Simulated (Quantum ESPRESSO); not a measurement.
Field gradients of LiTaF6 from the PAW reconstruction of the field gradient on a scalar-relativistic PBE ground state (a modified build of Quantum ESPRESSO, JTH datasets), 22.5 Ha, k-mesh 5×5×5 through Γ:

```
CELL_PARAMETERS angstrom
      2.58467     1.49226     4.52600
     -2.58467     1.49226     4.52600
      0.00000    -2.98452     4.52600
ATOMIC_POSITIONS crystal
  Li 0.50000 0.50000 0.50000
  Ta 0.00000 0.00000 0.00000
  F  0.64967 0.24539 0.86097
  F  0.35033 0.75461 0.13903
  F  0.86097 0.64967 0.24539
  F  0.13903 0.35033 0.75461
  F  0.24539 0.86097 0.64967
  F  0.75461 0.13903 0.35033
```
The geometry is a computed Materials Project entry, not a measured one. It is LiTaF6 in R-3; whether this form has been observed was not checked. Stability against distortions was not tested. The run has no spin polarisation.

Vzz is the sum of three terms, each taken along its main axis: the smooth valence density, the ions (nucleus and frozen core) with the augmentation charges of all other spheres, and the all-electron minus smooth density in the atom's own sphere. The split hangs on the datasets.  Cores are frozen. Against all-electron runs on small test molecules, this scheme's |Vzz| missed by −6 to +4 % (−29 % in KF) on F. Ta had no test against all-electron runs. Spin–orbit coupling is left out, a limit on Ta.

```csv
site,smooth valence density,ions and other spheres,own sphere,Vzz (a.u.)
Ta (atom 2),0.003,-0.004,…,…
"F (atoms 3, 4, 5, 6, 7, 8)",-0.299,0.410,…,…
```

### Question
Fill in the missing entries.

### Answer

- Ta (atom 2), own sphere: -0.056
- Ta (atom 2), Vzz (a.u.): -0.057
- F (atoms 3, 4, 5, 6, 7, 8), own sphere: 0.403
- F (atoms 3, 4, 5, 6, 7, 8), Vzz (a.u.): 0.514
